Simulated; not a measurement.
The start is a generated trial cell of FeNi in the AFLOW prototype AB_hP8_186_ab_ab (B5, as in SiC). The cell and all atomic positions are relaxed at zero pressure with PBEsol (plane waves to 420 eV, PAW, scalar-relativistic). The first steps use a coarse 12×12×3 k-mesh.

Input geometry:
```
FeNi
1.0
    3.16579     0.00000     0.00000
   -1.58290     2.74166     0.00000
    0.00000     0.00000    10.36399
Fe Ni
4 4
Direct
  0.00000   0.00000   0.00000
  0.00000   0.00000   0.50000
  0.66667   0.33333   0.75018
  0.33333   0.66667   0.25018
  0.00000   0.00000   0.81216
  0.00000   0.00000   0.31216
  0.66667   0.33333   0.56329
  0.33333   0.66667   0.06329
```
Spin-polarised start, with parallel moments on Fe, Ni.

Problem. How large is the pressure on the unrelaxed cell, and of which sign?

Solution. +68.0 GPa (positive: the cell is compressed).

Problem. Which atoms feel the largest initial force, and how large is it?

Solution. 0.27 eV/Å, on Ni7, Ni8 (atoms numbered as listed).

Problem. How does the volume per atom move from start to end?

Solution. -2.3 %, from 11.24 to 10.98 Å³/atom.

Problem. How do the shortest distances between atoms change?

Solution. The closest pairs of elements (up to four, under 3.6 Å), start → end: Fe–Ni 1.94 → 2.30 Å; Fe–Fe 3.17 → 2.42 Å; Ni–Ni 3.16 → 2.42 Å.

Problem. What magnetic moments remain?

Solution. Net 0.00 μB/atom, antiferromagnetic.

Problem. What does it relax into? Give the structure.

Solution. 
```cif
data_Fe4Ni4
_chemical_formula_sum 'Fe4 Ni4'
_space_group_name_H-M_alt 'P63mc'
_space_group_IT_number 186
_space_group_name_Hall 'P 6c -2c'
_cell_length_a 2.42424
_cell_length_b 2.42424
_cell_length_c 17.26558
_cell_angle_alpha 90.000
_cell_angle_beta 90.000
_cell_angle_gamma 120.000
loop_
_atom_site_label
_atom_site_type_symbol
_atom_site_symmetry_multiplicity
_atom_site_Wyckoff_symbol
_atom_site_fract_x
_atom_site_fract_y
_atom_site_fract_z
_atom_site_occupancy
Fe1 Fe 2 a 0.00000 0.00000 0.47309 1
Fe2 Fe 2 b 0.33333 0.66667 0.22306 1
Ni1 Ni 2 a 0.00000 0.00000 0.33973 1
Ni2 Ni 2 b 0.33333 0.66667 0.08975 1
```

The space group stays P6₃mc (No. 186) (the run could not lower it), with 8 atoms in the primitive magnetic cell. Final values are on a 22×22×3 k-mesh of the relaxed cell. Spin state reached: antiferromagnetic (net 0.00 μB/atom), from parallel starting moments; other spin orders were not run from this start.

The run could not lose the symmetry of its start: the end is stationary, and may be a saddle point rather than a minimum.

The relaxed structure here is a generated cell of FeNi: the first start was made by placing the elements on the sites of a structure type, and the end was not matched to a known phase here, so it may be hypothetical.
